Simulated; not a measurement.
GaN in space group P6_222 (No. 180; Ga on 3d, N on 3c) under volume change, the unnamed program at the HSE06 level (PAW), shape and atoms relaxed at each volume.

```json
[
 {"V (Å³/atom)": "9.414", "E − E(relaxed) (meV/atom)": "65.1", "P (GPa)": "24.35"},
 {"V (Å³/atom)": "9.724", "E − E(relaxed) (meV/atom)": "27.3", "P (GPa)": "14.91"},
 {"V (Å³/atom)": "10.034", "E − E(relaxed) (meV/atom)": "6.4", "P (GPa)": "6.84"},
 {"V (Å³/atom)": "10.345", "E − E(relaxed) (meV/atom)": "0.0", "P (GPa)": "-0.04"},
 {"V (Å³/atom)": "10.655", "E − E(relaxed) (meV/atom)": "5.9", "P (GPa)": "-5.90"},
 {"V (Å³/atom)": "10.966", "E − E(relaxed) (meV/atom)": "22.3", "P (GPa)": "-10.90"},
 {"V (Å³/atom)": "11.276", "E − E(relaxed) (meV/atom)": "47.6", "P (GPa)": "-15.15"}
]
```

Q: What does a third-order Birch–Murnaghan fit give for V₀, B₀ and B′?

A: V₀ = 10.34 Å³/atom, B₀ = 211 GPa, B′ = 4.3.

A made-up cell: these elements were put on the sites of a structure type; neither database checked (COD, Materials Project) lists it. It is not the phase usual at ambient conditions (space group No. 186, 216). Symmetry was held in the HSE06 relaxation; its stability against distortions is not shown here.

Potentials: the later of the program's two PAW sets.
